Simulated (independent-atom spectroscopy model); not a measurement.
# X-ray reflectivity of MgF₂ / Sc / Si

Simulated: specular X-ray reflectivity by Parratt recursion with Névot-Croce roughness and Henke factors; no beam divergence or background; θ is the grazing angle of incidence, not 2θ. Photon energy 6930.3 eV; layers from the top.

```
layer  density (g/cm³)  thickness (nm)  roughness of its top (nm)
 MgF₂             2.77             5.1                       0.68
   Sc             2.79            26.3                       0.11
   Si             2.33       substrate                       0.53
```

| θ (°) | log₁₀ R |
| --- | --- |
| 0.09 | -0.01 |
| 0.13 | -0.01 |
| 0.17 | -0.02 |
| 0.21 | -0.04 |
| 0.25 | -0.10 |
| 0.29 | -0.47 |
| 0.33 | -1.06 |
| 0.37 | -1.25 |
| 0.41 | -1.58 |
| 0.45 | -1.88 |
| 0.49 | -1.96 |
| 0.53 | -2.17 |
| 0.57 | -2.48 |
| 0.61 | -2.58 |
| 0.65 | -2.64 |
| 0.69 | -2.89 |
| 0.73 | -3.15 |
| 0.77 | -3.13 |
| 0.81 | -3.20 |
| 0.85 | -3.47 |
| 0.89 | -3.62 |
| 0.93 | -3.54 |
| 0.97 | -3.61 |
| 1.01 | -3.84 |
| 1.05 | -3.90 |
| 1.09 | -3.81 |
| 1.13 | -3.89 |
| 1.17 | -4.10 |
| 1.21 | -4.15 |
| 1.25 | -4.08 |
| 1.29 | -4.16 |
| 1.33 | -4.38 |
| 1.37 | -4.47 |
| 1.41 | -4.41 |
| 1.45 | -4.49 |
| 1.49 | -4.74 |
| 1.53 | -4.89 |
| 1.57 | -4.83 |
| 1.61 | -4.92 |
| 1.65 | -5.23 |
| 1.69 | -5.45 |
| 1.73 | -5.34 |
| 1.77 | -5.42 |
| 1.81 | -5.81 |
| 1.85 | -5.94 |
| 1.89 | -5.71 |
| 1.93 | -5.77 |
| 1.97 | -6.08 |
| 2.01 | -6.02 |
| 2.05 | -5.79 |

The reflectivity stays below one half from 0.29° on. Away from its ends the grid shows 8 minima deeper than 0.02 in log₁₀ R, and log₁₀ R is -5.8 at 2.05°.
